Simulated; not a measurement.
KF (CsCl type), relaxed with r²SCAN (plane waves, PAW): a = b = c = 3.1794 Å, α = β = γ = 90.00°.

| Property | Result |
|---|---|
| gap (eV) | 7.72 |
| B₀ by P(V) fit (GPa) | 42.6 |

Q: The same phase is relaxed and computed with HSE06 in the same code. What are the cell and these values now?

A: a = b = c = 3.2204 Å, α = β = γ = 90.00°.

gap (eV): 8.60
B₀ by P(V) fit (GPa): 36.6

Not the usual ambient phase: KF, CsCl type. All cells were relaxed under the symmetry of their starts (and spin orders); stability against distortions was not tested throughout.

Potentials: the later of the program's two PAW sets.

The program is a plane-wave DFT code.
